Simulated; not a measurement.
Space group Fm-3m (No. 225); a = b = c = 5.2135 Å, α = β = γ = 90.00°

| atom | site | symmetry | x | y | z |
|---|---|---|---|---|---|
| Zn | 4a | m-3m | 0.0000 | 0.0000 | 0.0000 |
| Se | 4b | m-3m | 0.5000 | 0.5000 | 0.5000 |

Decompose the zone-centre vibrations into irreducible representations and say which are IR or Raman active.

Point group m-3m, 2 atoms in the primitive cell, 6 modes. Γ = 2T1u. Acoustic: T1u. IR active: T1u. Raman active: none. Silent: none. (Labels as in phonopy's character tables, standard setting.)

Which tensor components does the point group allow?


* **Point group**: m-3m
* **Centre of inversion**: yes
* **Chiral (Sohncke) group**: no
* **Spontaneous polarisation**: forbidden
* **Dielectric tensor**: 1 independent; non-zero ε11, ε22, ε33
* **Piezoelectric tensor**: all zero
* **Elastic tensor**: 3 independent; non-zero C11, C12, C13, C22, C23, C33, C44, C55, C66

(Cartesian frame: a along x, b in the xy plane; Voigt indices.)

Cell and atoms are relaxed ones (LDA, not spin-polarised, no dispersion term). These elements were put into this structure type; it need not be a real phase. (spglib and pymatgen; tolerance 0.01 Å.)
